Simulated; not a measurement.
Ta$_{2}$Se:
```xyz
6
Lattice="3.3895 0.0000 0.0000 0.0000 3.3895 0.0000 0.0000 0.0000 10.6764" Properties=species:S:1:pos:R:3 pbc="T T T"
Ta     1.6948     0.0000     8.2841
Ta     0.0000     1.6948     2.3923
Ta     0.0000     1.6948     9.9135
Ta     1.6948     0.0000     0.7628
Se     0.0000     1.6948     7.0393
Se     1.6948     0.0000     3.6370
```

Relaxed with PBE. Special points in fractions of this cell's reciprocal vectors: Γ (0.000, 0.000, 0.000); X (0.000, 0.500, 0.000); M (0.500, 0.500, 0.000); Z (0.000, 0.000, 0.500); R (0.000, 0.500, 0.500); A (0.500, 0.500, 0.500).

Question: List the band energies nearest the Fermi level at these points for PBE (plane waves, PAW).

Answer: In eV from the Fermi level; about four levels below and three above (degenerate sets whole), none deeper than 8.9 eV; points with the same levels are listed once.

```tsv
k	below	above
Γ	-2.67 -2.67 -1.09 -0.16	0.20 0.20 0.37 0.37
X	-1.42 -1.42 -1.18 -1.18	0.62 0.62 1.33 1.33
M	-1.84 -1.84 -0.45 -0.45	1.27 1.27 2.67 2.67
Z	-2.68 -2.68 -1.08 -0.16	0.20 0.20 0.36 0.36
R	-1.42 -1.42 -1.12 -1.12	0.71 0.71 1.38 1.38
A	-1.84 -1.84 -0.43 -0.43	1.00 1.00 2.82 2.82
```

Space group P4/nmm. The first step of the workflow began from a Materials Project structure, measured or hypothetical; the Crystallography Open Database files this formula in space group No. 129, but the cells were not matched. Its standing as an ambient phase is unchecked. The cell was relaxed with PBE under the symmetry of its start; whether a distortion lowers the energy is not shown. No spin polarisation was allowed. A crystal of weakly bound layers computed without a dispersion correction: the cell and the soft elastic constants depend strongly on that. Spin–orbit coupling is left out wherever it is not named.

Potentials: the earlier of the program's two PAW sets.
